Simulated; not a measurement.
Relaxed candidate structures of La:

A. Pbcm (No. 57), oP8; a = 3.779 Å, b = 6.535 Å, c = 12.062 Å, α = 90.00°, β = 90.00°, γ = 90.00°; La 4c (0.270, 0.250, 0.000); La 4d (0.237, 0.917, 0.250)

B. Im-3m (No. 229), cI6; a = 6.206 Å, b = 6.206 Å, c = 6.206 Å, α = 90.00°, β = 90.00°, γ = 90.00°; La 6b (0.000, 0.000, 0.500)

C. I4₁/amd, origin choice 1 (No. 141), tI4, AFLOW prototype A_tI4_141_a (A5, as in Sn); a = b = 6.136 Å, c = 3.724 Å, α = β = γ = 90.00°; La 4a (0.000, 0.000, 0.000)

D. I4/mmm (No. 139), tI2, AFLOW prototype A_tI2_139_a (A_a); a = b = 4.442 Å, c = 3.778 Å, α = β = γ = 90.00°; La 2a (0.000, 0.000, 0.000)

E. Fd-3m, origin choice 1 (No. 227), cF8, diamond type; a = b = c = 6.6540 Å, α = β = γ = 90.00°; La 8a (0.000, 0.000, 0.000)

### Question
Rank these by energy per atom (lowest first), as r2SCAN (plane waves to 500 eV, PAW, scalar-relativistic) gives it.

### Answer
A (reference), D (+0.09 eV/atom), C (+0.20 eV/atom), B (+0.58 eV/atom), E (+0.89 eV/atom)

Probably no minimum, since a slightly shaken restart fell lower: I4/mmm, tI2, AFLOW prototype A_tI2_139_a (A_a) (by 0.08 eV/atom, to P-1). 2 runs with a doubtful electronic state, a coarser numerical grid, an end not at rest or a source that can't be used are left out. Each run could gain symmetry but not lose that of its start, so entries can be saddle points. A is a slightly distorted double-hcp cell, reached by shaking the relaxed double-hcp structure (P6₃/mmc), which is La's known form at ambient conditions. The others are hypothetical cells, placed on structure types or drawn at random. Static energies at zero pressure. No spin polarisation in the result.
